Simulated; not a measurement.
SrO:
```xyz
2
Lattice="0.0000 2.5323 2.5323 2.5323 0.0000 2.5323 2.5323 2.5323 0.0000" Properties=species:S:1:pos:R:3 pbc="T T T"
Sr     2.5323     2.5323     2.5323
O      0.0000     0.0000     0.0000
```

Cartesian axes are those of the cell as given.

**Question.** Give the high-frequency dielectric tensor and the Born effective charge tensors of the independent atoms from DFPT, LDA in a plane-wave PAW code.

**Answer.** 
ε∞:
```
3.87  0.00  0.00
0.00  3.87  0.00
0.00  0.00  3.87
```
Z* of atom 1 (Sr), rows: field, columns: displacement, in e:
```
2.47  0.00  0.00
0.00  2.47  0.00
0.00  0.00  2.47
```
Z* of atom 2 (O), rows: field, columns: displacement, in e:
```
-2.47   0.00   0.00
 0.00  -2.47   0.00
 0.00   0.00  -2.47
```

Space group Fm-3m (rock salt). Symmetry was held in the LDA relaxation; phonons on a q-mesh show no instability. Spin–orbit coupling is left out wherever it is not named.

Potentials: the earlier of the program's two PAW sets. The files were generated under PBE; for other functionals the program regenerates the frozen cores, and for LDA and PBEsol the local potential too.
